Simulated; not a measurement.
CdF$_{2}$ (fluorite, Fm-3m) at seven volumes, DFT-PBEsol with PAW potentials, scaled uniformly. One row is withheld.

| V (Å³/atom) | P (GPa) | gap on the k-mesh (eV) |
|---|---|---|
| 11.835 | 12.82 | 3.30 |
| 12.225 | 7.77 | 3.19 |
| 12.615 | ? | ? |
| 13.005 | 0.00 | 2.97 |
| 13.396 | -2.98 | 2.87 |
| 13.786 | -5.48 | 2.77 |
| 14.176 | -7.57 | 2.68 |

### Question
Fit the shown pressures and predict the withheld one.

### Answer
P = (3/2)B₀(x^(7/2) − x^(5/2))[1 + (3/4)(B′ − 4)(x − 1)] with x = (V₀/V)^(2/3). Least squares on the six rows gives V₀ = 13.005 Å³/atom, B₀ = 108 GPa, B′ = 4.85. At V = 12.615, x = 1.0205 and P = 3.54 GPa. The run itself gave 3.54 GPa.

### Question
Do the same for the gap.

### Answer
A parabola in y = ln(V/V₀) gives E_g = 2.97 + (-3.4)y + (1)y² eV; at y = -0.0304 the fit, before its coefficients are rounded for print, gives 3.08 eV. The run gave 3.08 eV.

The PBEsol relaxation kept the symmetry of its start. Spin–orbit coupling is left out wherever it is not named.

Potentials: the later of the program's two PAW sets.
